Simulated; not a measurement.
Lu, A15: geometry optimisation

The calculation used an electronic-structure code, DFT, BLYP, plane waves (420 eV) with PAW, scalar-relativistic. The PAW files were generated under PBE, with cores re-solved for the functional.

k-point mesh 4×4×4, Fermi-Dirac smearing 0.1 eV, no spin polarisation. Cell and atoms relax.

Starting structure:

```xyz
8
Lattice="6.1795 0.0000 0.0000 0.0000 6.1795 0.0000 0.0000 0.0000 6.1795" Properties=species:S:1:pos:R:3 pbc="T T T"
Lu    0.0000    0.0000    0.0000
Lu    3.0897    3.0897    3.0897
Lu    1.5449    0.0000    3.0897
Lu    4.6346    0.0000    3.0897
Lu    3.0897    1.5449    0.0000
Lu    3.0897    4.6346    0.0000
Lu    0.0000    3.0897    1.5449
Lu    0.0000    3.0897    4.6346
```

Problem. What cell does the relaxation end in?

Solution. Pm-3n with a = 6.305 Å; 31.33 Å³ per atom against 29.50 at the start (6.2 %).

Problem. How much energy does the relaxation gain?

Solution. 13.7 meV per atom.

Time and hardware: the BLYP relaxation behind this (8 atoms in its input) took 25 s on 4 threads of Intel Xeon Platinum 8375C (Ice Lake), with a peak memory of 1 GiB. The host was shared with other jobs. The program was a development build.
